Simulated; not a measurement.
Task: Fe$_{3}$PdN (anti-perovskite, space group No. 221) is relaxed with DFT-PBE with PAW potentials. What lattice parameters of the conventional cell result?

Result: a = 3.854 Å.

Task: Is it a metal or does it have a gap at this level?

Result: No gap at this level.

Space group Pm-3m (anti-perovskite). The workflow started from a Materials Project entry (that database holds measured and hypothetical structures alike); the Crystallography Open Database copy checked does not list it. Whether it is the stable phase at ambient conditions was not checked. The PBE relaxation kept the symmetry of its start; its stability against distortions is not shown here. The final state is ferromagnetic, chosen from 4 collinear starts compared on coarse meshes (ties went to the first, and starts can fall back to one state), not a proven ground state. No Hubbard U is applied. Scalar-relativistic: spin–orbit coupling is off unless named, which matters more the heavier the elements.

Potentials: the later of the program's two PAW sets.
